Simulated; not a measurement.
Consider the following.

MnCoSi:
```xyz
12
Lattice="5.7572 0.0000 0.0000 0.0000 3.7098 0.0000 0.0000 0.0000 6.7405" Properties=species:S:1:pos:R:3 pbc="T T T"
Mn     0.0938     0.9275     1.2657
Mn     2.7848     2.7824     4.6359
Mn     2.9724     0.9275     2.1046
Mn     5.6633     2.7824     5.4748
Co     0.9314     0.9275     3.7624
Co     1.9472     2.7824     0.3921
Co     3.8100     0.9275     6.3484
Co     4.8258     2.7824     2.9781
Si     4.4642     0.9275     4.1872
Si     4.1715     2.7824     0.8170
Si     1.5857     0.9275     5.9235
Si     1.2929     2.7824     2.5533
```
The run is spin-polarised.

This is the r²SCAN-relaxed structure.

Task: All from r²SCAN (plane waves, PAW), unless another level is named. Predict the magnetic order.

Result: ferromagnetic.

Task: Give the Bader charges.

Result: Mn +0.72, Co -0.70, Si -0.02 e.

Space group Pnma. The workflow started from an entry of the Crystallography Open Database (COD). Whether it is the stable phase at ambient conditions was not checked. The r²SCAN relaxation kept the symmetry of its start; whether a distortion lowers the energy is not shown. Spin order of the final state: ferromagnetic, chosen from 4 collinear starts compared on coarse meshes (ties went to the first, and starts can fall back to one state), not a proven ground state. Other orbital occupations within this spin state were not tried. For itinerant 3d metals, meta-GGAs of the SCAN family and hybrids are commonly reported to give too large moments.

Potentials: the later of the program's two PAW sets.
